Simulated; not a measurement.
TiGe$_{2}$ (P6/mmm), relaxed with PBE (plane waves, PAW): a = 4.657 Å, b = 4.657 Å, c = 2.678 Å, α = 90.00°, β = 90.00°, γ = 120.00°.

ΔH_f (eV/atom): -0.08

**Question.** The same phase is relaxed and computed with PBE+D3(BJ) in the same code. What are the cell and these values now?

**Answer.** a = 4.582 Å, b = 4.582 Å, c = 2.636 Å, α = 90.00°, β = 90.00°, γ = 120.00°.

- ΔH_f (eV/atom): -0.16

Constructed cells (a structure type filled with these elements, in neither database checked): TiGe2, P6/mmm (Ti on 1a, Ge on 2d). All cells were relaxed under the symmetry of their starts (and spin orders); stability against distortions was not tested throughout. Rows with no word on spin ran without spin polarisation. Spin–orbit coupling is left out wherever it is not named.

Potentials: the later of the program's two PAW sets.

The program is a plane-wave DFT code.

Formation energies count from the lowest solids of the elements computed at the same level, not from gases.
